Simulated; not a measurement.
**Is this Mg₃CdS₄ stable against decomposition?**

The calculation used DFT PBE, scalar-relativistic, plane waves, PAW. All cells share a 420 eV cutoff and Γ-centred k meshes spaced at most about 0.3 Å⁻¹ (2π included). No spin polarisation.

The zero of energy is the elements' standard structures at the same level; no fitted shifts are applied.

Temperature and zero-point effects are left out. The reference form of S is held partly by dispersion forces, which this level lacks.

The competitors are the elements and 16 reference phases of this chemical system (from databases or known types, among them Cd2S, CdS, CdS2, Mg15Cd, Mg2Cd, Mg3Cd, Mg5Cd, Mg7Cd), relaxed at the same level; other known phases may be missing.

The candidate was reached from: Mg and Cd ordered on rock salt sites.

```cif
data_structure
_symmetry_space_group_name_H-M 'Pm-3m'
_symmetry_Int_Tables_number 221
_cell_length_a 5.3135
_cell_length_b 5.3135
_cell_length_c 5.3135
_cell_angle_alpha 90.000
_cell_angle_beta 90.000
_cell_angle_gamma 90.000
_cell_volume 150.02
loop_
_atom_site_label
_atom_site_type_symbol
_atom_site_symmetry_multiplicity
_atom_site_Wyckoff_symbol
_atom_site_fract_x
_atom_site_fract_y
_atom_site_fract_z
_atom_site_occupancy
Mg1 Mg 3 c 0.50000 0.00000 0.50000 1
Cd1 Cd 1 a 0.00000 0.00000 0.00000 1
S1 S 3 d 0.00000 0.50000 0.00000 1
S2 S 1 b 0.50000 0.50000 0.50000 1
```

Task: Where does it stand against these competitors?

Result: Not stable. Its formation energy is -1.191 eV/atom. The lowest competing mixture at this composition is this:

| phase | space group | source | share of atoms | ΔE_f (eV/atom) |
| --- | --- | --- | --- | --- |
| CdS | P6_3mc (No. 186) | COD | 0.2500 | -0.660 |
| MgS | Fm-3m (No. 225) | textbook type | 0.7500 | -1.444 |

The mixture lies at -1.248 eV/atom, and the candidate lies 57 meV/atom above it. The candidate matches no cell in the subsets of the Crystallography Open Database and the Materials Project at hand. It is metastable at best. Checks: no imaginary mode at Γ (other wave vectors untested).
